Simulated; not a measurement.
In PBE (plane waves, PAW), KLaS$_{2}$ in the trigonal phase (R-3m; S on 6c, La on 3b, K on 3a) relaxes to a = 4.299 Å, c = 22.090 Å. La has 6 nearest neighbours from 2.92 Å (octahedral); K has 6 nearest neighbours from 3.28 Å (octahedral). Its formation energy from the elements is -1.93 eV/atom, with no fitted shifts.

The Kohn–Sham gap is 2.69 eV (indirect). The valence maximum lies at Γ and the conduction minimum at F (3 equivalent valleys). Electrons at the band edge weigh 0.57, 0.57, 2.0 mₑ (principal values).

The bulk modulus is 36.3 GPa.

The measured cell (COD 2105798, doi:10.1107/S2052520613034574; 300 K, pressure taken as ambient) has 28.79 Å³ per atom; the computed volume differs by 2.4 %, which includes thermal expansion and zero-point motion.

The workflow started from an entry of the Crystallography Open Database (COD, 300 K). Its standing as an ambient phase is unchecked. The cell was relaxed with PBE under the symmetry of its start; its stability against distortions is not shown here. The references are the lowest solids computed at this level, not always the standard phases. Scalar-relativistic: spin–orbit coupling is off unless named, which matters more the heavier the elements.

Potentials: the later of the program's two PAW sets.
